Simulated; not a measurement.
**Be5GeN2: balancing the decomposition**

Theory: DFT PBE, scalar-relativistic, plane waves, PAW. All cells share a 420 eV cutoff and Γ-centred k meshes spaced at most about 0.3 Å⁻¹ (about 0.25 or finer for metals, 2π included). No spin polarisation.

Formation energies are uncorrected and refer to the elements' standard structures at the same level (N₂ as a molecule).

These are static total energies at zero pressure. No dispersion correction is applied, so the spacing and binding between layers, chains or molecules are poorly described (Be5GeN2 P3m1).

A trial structure of Be5GeN2 (reached from: close-packed metal layers stacked ABACB; relaxed: space group P3m1 (No. 156), a = 2.680 Å, c = 11.998 Å) has a formation energy of -0.253 eV/atom. At its composition the lowest mixture among the elements and 4 reference phases computed alike (others may be missing) consists of these:

```
       phase             source  ΔE_f (eV/atom)
  Be (solid)            element           0.000
  Ge (solid)            element          -0.003
Be3N2 (Ia-3)  Materials Project          -1.053
```

The lowest database cell of Ge (-0.003) lies slightly below the reference, hence the non-zero entry.

Q: Write the balanced decomposition and find its energy per atom, per formula unit and per mole of formula units.

A: Balancing Be, Ge and N gives Be5GeN2 → 2 Be + Ge + Be3N2. The left side holds 8 atoms, and the products take 2/8 (Be), 1/8 (Ge) and 5/8 (Be3N2) of them. The mixture therefore lies at 2/8 × (0.000) + 1/8 × (-0.003) + 5/8 × (-1.053) = -0.659 eV/atom. The reaction energy is -0.659 − (-0.253) = -0.406 eV/atom. Times 8 atoms that is -3.248 eV per Be5GeN2, and times 96.485 it is -313 kJ per mole of Be5GeN2. Decomposition is downhill, so the trial structure is unstable against this mixture.
